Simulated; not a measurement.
## Stress against strain in Ga

```
CELL_PARAMETERS angstrom
2.25535 -3.82240 0.00000
2.25535 3.82240 0.00000
0.00000 0.00000 4.51670
ATOMIC_POSITIONS crystal
Ga 0.15250 0.84750 0.07850
Ga 0.65250 0.34750 0.42150
Ga 0.84750 0.15250 0.92150
Ga 0.34750 0.65250 0.57850
```

Atom numbers follow the list: Ga1, Ga2, Ga3, Ga4.

Conventional cell: a = 4.511 Å, b = 7.645 Å, c = 4.517 Å, α = 90.00°, β = 90.00°, γ = 90.00°. Ga (atom 1) has 7 Ga at 2.44 to 2.79 Å as nearest neighbours.

The cell is COD entry 9008562, as deposited and not checked against the literature; nothing was relaxed.

These are results of an electronic-structure code, DFT, PBEsol, all-electron LAPW, scalar-relativistic, not measurements.

Sampling and basis: a Γ-centred 9×9×8 k mesh, Fermi–Dirac smearing of 0.05 eV, basis error target 1 meV/atom, no spin polarisation.

The strain is applied along the Cartesian axes of the cell as listed (the other components stay zero). Fractional coordinates are held (clamped ions).

σ is the change of stress from the unstrained cell, whose pressure is -1.17 GPa (positive in compression); in σ tension is positive, so slopes are stress–strain coefficients at that pressure. In a metal the k mesh adds noise.

Only quantities that a quadratic follows smoothly over the whole series are listed; rougher ones are left out.

| εzz | σzz (GPa) | σxx (GPa) |
| --- | --- | --- |
| -0.0300 | -2.94 | -1.90 |
| -0.0200 | -1.87 | -1.24 |
| -0.0100 | -0.87 | -0.64 |
| 0.0000 | 0.00 | 0.00 |
| 0.0200 | 1.56 | 1.11 |
| 0.0300 | 2.19 | 1.63 |

Fit the series and read off the stiffness at zero strain.

Least-squares fits y = p0 + p1 x + p2 x² to the rows give σzz (GPa): p1 = 85.5, p2 = -430; σxx (GPa): p1 = 58.9, p2 = -130. So C33 = 86 GPa and C13 = 59 GPa, for these axes.

One run, at εzz = 0.0100, is withheld. Predict its row.

The fits give 0.83, 0.56; the run gave 0.81, 0.59.

Time and hardware: 7 timed runs behind this (inputs of 4 atoms) needed 37 s to 2.5 min of wall time each (median 38 s), on one thread of AMD EPYC 9R45 (Zen 5) or Intel Xeon Platinum 8375C (Ice Lake). Launch command: `dft run input.yaml --threads 1 --pin off --max-ram 6144MiB --backend cpu --events-out ev --progress --plain --runs-dir out`. The hosts were shared, so the times are rough. The program was a development build.
